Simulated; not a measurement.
With plane-wave PAW HSE06, P₂Ru in the orthorhombic phase (Pnnm; P on 4g, Ru on 2a) relaxes to a = 5.092 Å, b = 5.877 Å, c = 2.861 Å.

The Kohn–Sham gap is 1.05 eV (indirect).

The bulk modulus is 211 GPa.

The first step of the workflow began from a Materials Project structure, measured or hypothetical; the Crystallography Open Database files this formula in space group No. 58, but the cells were not matched. Its standing as an ambient phase is unchecked. Symmetry was held in the HSE06 relaxation; its stability against distortions is not shown here. The run is not spin-polarised. The hybrid was solved on a coarse mesh, the path and, where they were found, the r²SCAN edge points; its band edges are the extreme levels among these. Scalar-relativistic: spin–orbit coupling is off unless named, which matters more the heavier the elements.

Potentials: the later of the program's two PAW sets.
